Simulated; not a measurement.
Relaxed-ion elastic tensor of MoC in space group Pm-3m (No. 221; Mo on 3c, C on 3d) in GPa (Voigt order), DFT-PBEsol with PAW potentials; density 7.41 g/cm³, 12.10 Å³ per atom.

```tsv
	1	2	3	4	5	6
1	579	129	129	0.0	0.0	0.0
2	129	579	129	0.0	0.0	0.0
3	129	129	579	0.0	0.0	0.0
4	0.0	0.0	0.0	76.9	0.0	0.0
5	0.0	0.0	0.0	0.0	76.9	0.0
6	0.0	0.0	0.0	0.0	0.0	76.9
```

Problem. Is the crystal mechanically stable?

Solution. Yes: the smallest eigenvalue of C is 76.9 GPa.

Problem. Work out the Voigt, Reuss and Hill averages.

Solution. K_V = 279, K_R = 279, K_H = 279; G_V = 136, G_R = 104, G_H = 120 GPa.

Problem. Give Young's modulus, Poisson's ratio, Pugh's ratio and the universal anisotropy index.

Solution. E = 9KG/(3K + G) = 315 GPa; ν = 0.31; K/G = 2.32 (ductile by the Pugh limit of 1.75); A_U = 5G_V/G_R + K_V/K_R − 6 = 1.52.

Problem. Estimate the sound speeds and the Debye temperature.

Solution. v_l = √((K + 4G/3)/ρ) = 7700 m/s, v_t = √(G/ρ) = 4030 m/s, mean 4510 m/s; Θ = (h/k)(3n/4πV)^(1/3) v_m = 584 K.

Problem. Give the Zener ratio and Young's modulus along [100], [110] and [111].

Solution. A = 2C44/(C11 − C12) = 0.34; 1/E = S11 − 2(S11 − S12 − S44/2)Γ with Γ = 0, 1/4, 1/3 gives 532, 249, 211 GPa.

The start of the workflow was typed in or built on a structure type; neither database checked (COD, Materials Project) lists it. Its standing as an ambient phase is unchecked. Symmetry was held in the PBEsol relaxation; phonons show weakly imaginary modes. The run is not spin-polarised. Its formation energy is positive at this level, so the cell may be metastable or incomplete. As this level gives no gap, shear constants depend on the k-mesh and smearing (Fermi–Dirac, 0.1 eV here).

Potentials: the earlier of the program's two PAW sets. The files were generated under PBE; for other functionals the program regenerates the frozen cores, and for LDA and PBEsol the local potential too.
